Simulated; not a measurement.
Input file for the unnamed code:

Unnamed-code input:
```yaml
crystal:
  lattice:
    - [2.1207525244, 1.2244170408, 8.9928261754]
    - [-2.1207525244, 1.2244170408, 8.9928261754]
    - [0.0, -2.4488340817, 8.9928261754]
  atoms:
    - { symbol: Sr, position: [0.0, 0.0, 0.0] }
    - { symbol: Sn, position: [0.209415201, 0.209415201, 0.209415201] }
    - { symbol: Sn, position: [0.790584799, 0.790584799, 0.790584799] }
    - { symbol: As, position: [0.5930881826, 0.5930881826, 0.5930881826] }
    - { symbol: As, position: [0.4069118174, 0.4069118174, 0.4069118174] }
kpoints:
  mp_grid: { grid: [11, 11, 11] }
  band_path:
    path:
      - [[0.0, 0.0, 0.0], [0.5, 0.5, 0.5], [0.8209745684, 0.1790254316, 0.5]]  # Γ-T-H_2
      - [[0.5, -0.1790254316, 0.1790254316], [0.5, 0.0, 0.0], [0.0, 0.0, 0.0], [0.3395127158, -0.3395127158, 0.0]]  # H_0-L-Γ-S_0
      - [[0.6604872842, 0.0, 0.3395127158], [0.5, 0.0, 0.5], [0.0, 0.0, 0.0]]  # S_2-F-Γ
    npoints: 16
hamiltonian:
  xc: r2scan
  pseudopotentials: { kind: paw }
scf:
  n_extra_bands: 10
  convergence: { dr2_threshold: 0.0000000001 }
  occupations: { method: gaussian, width: 0.05 }
checkpoint: { write: metal.run }
output:
  forces: true
  stress: true
  eigenvalues: true
  cutoff_correction: 700 eV
  dos:
    e_range: [-15.0, 12.0]
    de: 0.05
    nscf_kmesh: { grid: [17, 17, 17] }
    projected: { site_lists: { cell: [As, Sn, Sr] } }
```

Output (shortened):

```
basis.fft_grid_basis auto: the FFT boxes are laid along the combinations [[1, 0, -1], [0, 1, -1], [0, 0, 1]] of the cell's own vectors, 4.242, 4.242 and 9.320 …
Pseudopotentials: kind: paw
Pseudopotential: Sr, paw, valence charge 10
Pseudopotential: Sn, paw, valence charge 14
Pseudopotential: As, paw, valence charge 15
Functional definition: r2SCAN
Crystal: 5 atoms, lattice volume = 140.109 Å³
Basis set: ecut = 500 eV, 3549 PW (Γ), FFT grids on a1−a3, a2−a3, a3, exchange–correlation on 128×128×288 points (64 copies of the dense FFT grid, shifted against one another)
Bands: 44, of which v1, the nominal top of the filled ones, is band 34 counted from 1 (33 counted from 0)
Symmetry: 12 space group operations
Space group: R-3m (ITA 166), of the structure as read, at distance tolerance 5.2e-5 Å
k-points: 146 of 1331
PAW frozen core: Sr, regenerated for the run's functional
PAW frozen core: Sn, regenerated for the run's functional
PAW frozen core: As, regenerated for the run's functional
Initial wavefunctions: pseudopotential atomic-orbital guess
Eigensolver: davidson
Functional: x = r2scan, c = r2scan; τ floored in thin density (d = 2e-4 eV/Å³)
SCF iter   1: F=—  HF=-25364.668898 eV  |F-HF|=—  |Δ(HF+E_count)|=         —  Δρ=4.87e-3  dr2=4.97e-2  dr2_τ=1.06e-2  ethr=1.77e-3  ⟨swp⟩=9.0  Hψ=32105  notcnv=0  defer=54
all-band conjugate gradients solve this SCF's bands
preconditioner: auto → Kerker (q_TF=auto, 2.419 Å⁻¹)
SCF iter   2: F=—  HF=-25364.730663 eV  |F-HF|=—  |Δ(HF+E_count)|=   6.18e-2  Δρ=2.88e-3  dr2=1.82e-2  dr2_τ=2.81e-4  ethr=7.31e-5  ⟨swp⟩=2.2  Hψ=13326  notcnv=0  defer=582
preconditioner: auto → Resta (q_TF=auto, 2.419 Å⁻¹)
SCF iter   3: F=—  HF=-25364.728572 eV  |F-HF|=—  |Δ(HF+E_count)|=   2.09e-3  Δρ=1.19e-3  dr2=2.76e-3  dr2_τ=8.00e-5  ethr=2.67e-5  ⟨swp⟩=3.0  Hψ=11161  notcnv=0  defer=582
SCF iter   4: F=—  HF=-25364.728501 eV  |F-HF|=—  |Δ(HF+E_count)|=   7.07e-5  Δρ=3.02e-4  dr2=3.56e-4  dr2_τ=6.42e-6  ethr=4.06e-6  ⟨swp⟩=2.6  Hψ=9571  notcnv=0  defer=582
SCF iter   5: F=—  HF=-25364.728514 eV  |F-HF|=—  |Δ(HF+E_count)|=   1.27e-5  Δρ=1.47e-4  dr2=5.56e-5  dr2_τ=1.07e-6  ethr=5.23e-7  ⟨swp⟩=2.0  Hψ=6638  notcnv=0  defer=582
SCF iter   6: F=—  HF=-25364.728526 eV  |F-HF|=—  |Δ(HF+E_count)|=   1.20e-5  Δρ=6.08e-5  dr2=8.52e-6  dr2_τ=1.33e-7  ethr=8.18e-8  ⟨swp⟩=2.0  Hψ=6823  notcnv=0  defer=582
SCF iter   7: F=—  HF=-25364.728526 eV  |F-HF|=—  |Δ(HF+E_count)|=   7.54e-9  Δρ=1.29e-5  dr2=7.55e-7  dr2_τ=6.81e-9  ethr=1.25e-8  ⟨swp⟩=2.0  Hψ=9201  notcnv=0  defer=582
SCF iter   8: F=—  HF=-25364.728598 eV  |F-HF|=—  |Δ(HF+E_count)|=   7.23e-5  Δρ=2.06e-6  dr2=7.45e-9  dr2_τ=3.11e-10  ethr=1.11e-9  ⟨swp⟩=2.0  Hψ=7030  notcnv=0  defer=582
SCF iter  10: F=-25364.728598 eV  HF=-25364.728598 eV  |F-HF|=1.82e-11  |Δ(HF+E_count)|=  1.78e-10  Δρ=1.28e-7  dr2=3.28e-11  dr2_τ=3.52e-12  ethr=1.00e-12  ⟨swp⟩=12.4  Hψ=30889  notcnv=0
SCF 1 converged in 10 iterations: F = -25364.728598 eV  dr2 = 3.28e-11
NSCF: frozen V_eff on 115 k-points
NSCF: frozen V_eff on 489 k-points
SCF converged after 10 iterations
Free energy (F): -25364.728598 eV
Harris-Foulkes:  -25364.728598 eV  (|F-HF|=1.82e-11)
Internal energy: -25364.728542 eV  (E = F + TS)
E sigma→0 (E₀):  -25364.728570 eV
Entropy (-TS):   -0.000056 eV (-0.011 meV/atom)
Estimated correction to a cutoff of 700 eV: -0.002988 eV
Fermi energy:    9.759373 eV
--- Per-component energies (eV) ---
  E_band       = -824.601295
  E_kinetic    = 824.347918
  E_local      = -6420.617851  (includes V_loc(G=0)·N_el)
  E_nonlocal   = -1205.274927
  E_hartree    = 3413.840132
  E_xc         = -1062.822027
  E_vxc        = -556.595818  (∫ρ·V_xc dr)
  E_paw        = -14727.200438  (= ΣΔE_a)
  E_vpaw       = -325.387488  (= ΣTr[D̂ρ^β])
  E_aug_tail   = -0.000014  (compensation charges beyond the density's cutoff)
  E_vtau       = 31.246758  (kinetic-family band-sum trace: ∫τ·v_τ [+ j·A + Jᵃ·Aᵃ] dr)
  E_ewald      = -6185.411122
  E_core_change = -1.590212  (= ΣΔE_core)
  E_smearing   = -0.000056  (= −TS)
  E_closure    =  0.000000  (closes the sum)
  Σ components = -25364.728598   (vs F -25364.728598, Δ=0.00e0)
  [band-id]    e_kinetic+e_local+e_nonlocal+2·e_hartree+e_vxc+e_vpaw+e_augmentation_tail+e_vtau = -824.601158   (vs E_band -824.601295, Δ=1.37e-4)
--- Forces (eV/Å), atoms counted from 1 ---
  atom   1  Sr     0.00000000     0.00000000     0.00000000
  atom   2  Sn     0.00000000     0.00000000     0.00283806
  atom   3  Sn     0.00000000     0.00000000    -0.00283806
  atom   4  As     0.00000000     0.00000000    -0.00034335
  atom   5  As     0.00000000     0.00000000     0.00034335
  max |Σ_I F_I| component: 0.0 eV/Å
--- Stress (GPa, compression-positive) ---
        0.005855       0.000000       0.000000
        0.000000       0.005855       0.000000
        0.000000       0.000000      -0.003646
  P = ⅓ Tr σ = 0.0027 GPa (0.027 kbar)
  The stress holds the Pulay correction. Without it, at fixed plane waves, as pw.x and ABINIT print it: P = -0.0084 GPa
  The stress includes an estimate of the error left by incomplete SCF convergence (largest component  0.0000 GPa …
--- Band table (eV; the first three rows and the last of 146) ---
  k-point 0: bands = ["-27.6726", "-26.7395", "-26.7395", "-26.7395", "-26.7395", "-26.7088", "-26.7088", "-26.7088", "-26.7088", "-26.6935", "-26.6935", "-13.1266", "-13.1266", "-13.0874", "-13.0874", "-13.0631", "-13.0395", "-13.0395", "-13.0181", "-13.0068", "-13.0068", "-9.2016", "-9.0172", "-9.0172", "-3.3062", "-2.6870", "1.4614", "4.6997", "6.9912", "7.5628", "7.5628", "7.9731", "7.9731", "9.7598", "9.7678", "10.7334", "10.7334", "12.3852", "12.5489", "12.6604", "12.6604", "12.9179", "12.9179", "14.7007"]
  k-point 1: bands = ["-27.6718", "-26.7395", "-26.7395", "-26.7394", "-26.7394", "-26.7088", "-26.7088", "-26.7088", "-26.7087", "-26.6935", "-26.6934", "-13.1262", "-13.1258", "-13.0877", "-13.0853", "-13.0612", "-13.0406", "-13.0405", "-13.0206", "-13.0065", "-13.0063", "-9.1953", "-9.0359", "-9.0209", "-3.2240", "-2.6348", "1.5128", "4.4933", "6.8297", "7.3886", "7.5106", "7.5167", "7.7401", "9.4859", "10.3378", "10.9875", "11.0413", "12.0232", "12.4127", "12.5044", "12.6158", "13.0232", "13.2224", "14.6763"]
  k-point 2: bands = ["-27.6696", "-26.7395", "-26.7393", "-26.7393", "-26.7392", "-26.7089", "-26.7088", "-26.7087", "-26.7085", "-26.6934", "-26.6933", "-13.1251", "-13.1238", "-13.0886", "-13.0797", "-13.0558", "-13.0447", "-13.0427", "-13.0261", "-13.0067", "-13.0053", "-9.1788", "-9.0849", "-9.0307", "-2.9860", "-2.4850", "1.6314", "3.9408", "5.9390", "7.0769", "7.2673", "7.3778", "7.5699", "8.7929", "10.6917", "11.2354", "11.4923", "11.5623", "12.3717", "12.4732", "12.8529", "13.3079", "13.9570", "15.1328"]
  k-point 145: bands = ["-27.6718", "-26.7395", "-26.7395", "-26.7394", "-26.7394", "-26.7088", "-26.7088", "-26.7088", "-26.7087", "-26.6935", "-26.6935", "-13.1262", "-13.1258", "-13.0877", "-13.0853", "-13.0612", "-13.0406", "-13.0405", "-13.0207", "-13.0065", "-13.0063", "-9.1957", "-9.0359", "-9.0209", "-3.0009", "-2.9091", "1.7820", "4.0021", "6.9400", "7.1134", "7.4138", "7.8703", "8.6453", "9.0478", "10.1837", "10.6283", "11.0428", "11.8666", "12.2201", "12.3883", "12.7443", "13.0058", "13.7074", "15.3461"]
  band table: 44 of 44 bands, residual norms ≤ 1.0e-3 eV
```

Cost: very roughly 6 core-minutes on shared cores.

The workflow started from a Materials Project entry (that database holds measured and hypothetical structures alike); the Crystallography Open Database files this formula in space group No. 166, but the cells were not matched. Whether it is the stable phase at ambient conditions was not checked. The r²SCAN relaxation kept the symmetry of its start; its stability against distortions is not shown here. Scalar-relativistic: spin–orbit coupling is off unless named, which matters more the heavier the elements.

Potentials: the later of the program's two PAW sets.

The unnamed code is a plane-wave DFT program.
